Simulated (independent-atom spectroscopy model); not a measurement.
# X-ray reflectivity of GaP / In₂O₃ / Ti / MgO

Model calculation of the specular X-ray reflectivity by Parratt recursion with Névot-Croce roughness and Henke factors; no beam divergence or background; θ is the grazing angle of incidence, not 2θ. Photon energy 8047.8 eV; layers from the top.

| layer | density (g/cm³) | thickness (nm) | roughness of its top (nm) |
| --- | --- | --- | --- |
| GaP | 3.58 | 15.9 | 0.82 |
| In₂O₃ | 6.91 | 8.07 | 0.94 |
| Ti | 4.25 | 2.68 | 0.28 |
| MgO | 3.58 | substrate | 0.63 |

(θ (°), log₁₀ R): (0.090, -0.01), (0.130, -0.01), (0.170, -0.02), (0.210, -0.03), (0.250, -0.06), (0.290, -0.22), (0.330, -0.87), (0.370, -0.61), (0.410, -0.77), (0.450, -1.35), (0.490, -2.18), (0.530, -1.94), (0.570, -2.06), (0.610, -2.57), (0.650, -2.79), (0.690, -2.70), (0.730, -3.04), (0.770, -4.10), (0.810, -3.16), (0.850, -2.82), (0.890, -2.87), (0.930, -3.26), (0.970, -4.23), (1.010, -4.11), (1.050, -3.72), (1.090, -3.88), (1.130, -4.63), (1.170, -4.71), (1.210, -4.14), (1.250, -4.15), (1.290, -4.60), (1.330, -4.80), (1.370, -4.28), (1.410, -4.13), (1.450, -4.31), (1.490, -4.78), (1.530, -4.95), (1.570, -4.68), (1.610, -4.70), (1.650, -5.05), (1.690, -5.37), (1.730, -5.04), (1.770, -4.90), (1.810, -5.02), (1.850, -5.24), (1.890, -5.23), (1.930, -5.11), (1.970, -5.15), (2.010, -5.34), (2.050, -5.50), (2.090, -5.47), (2.130, -5.45), (2.170, -5.54), (2.210, -5.69), (2.250, -5.73), (2.290, -5.69), (2.330, -5.71), (2.370, -5.80), (2.410, -5.88), (2.450, -5.89)

The reflectivity stays below one half from 0.33° on. Away from its ends the grid shows 12 minima deeper than 0.02 in log₁₀ R, and log₁₀ R is -5.9 at 2.45°.
